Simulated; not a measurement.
BaTe:
```yaml
crystal:
  lattice:
    - [4.90618, 0.00000, 0.00000]
    - [0.00000, 4.90618, 0.00000]
    - [0.00000, 0.00000, 33.00000]
  atoms:
    - { symbol: Ba, position: [0.00000, 0.50000, 0.44923] }
    - { symbol: Te, position: [0.50000, 0.00000, 0.44593] }
    - { symbol: Te, position: [0.00000, 0.50000, 0.55407] }
    - { symbol: Ba, position: [0.50000, 0.00000, 0.55077] }
```
The layer is periodic in x and y and isolated along z.

Relaxed with r²SCAN+D4. Special points in fractions of this cell's reciprocal vectors: M (0.500, 0.500, 0.000); Γ (0.000, 0.000, 0.000); X (0.000, 0.500, 0.000).

Task: List the band energies nearest the valence-band maximum at these points for r²SCAN+D4 in a plane-wave PAW code.

Result: In eV from the valence-band maximum; about four levels below and three above (degenerate sets whole), none deeper than 8.9 eV; … stands for higher levels left out; points with the same levels are listed once.

| k | below | above |
|---|---|---|
| M | -0.52 -0.52 -0.47 -0.47 | 2.59 2.59 … |
| Γ | -0.13 -0.13 0.00 0.00 | 2.14 2.93 3.20 |
| X | -0.95 -0.95 -0.73 -0.73 | 4.07 4.07 … |

Space group P4/nmm (square). The layer was typed in or built on a layer type; whether it exists free-standing was not checked. Symmetry was held in the r²SCAN+D4 relaxation; its stability against distortions is not shown here. Scalar-relativistic: spin–orbit coupling is off unless named, which matters more the heavier the elements.

Potentials: the later of the program's two PAW sets.
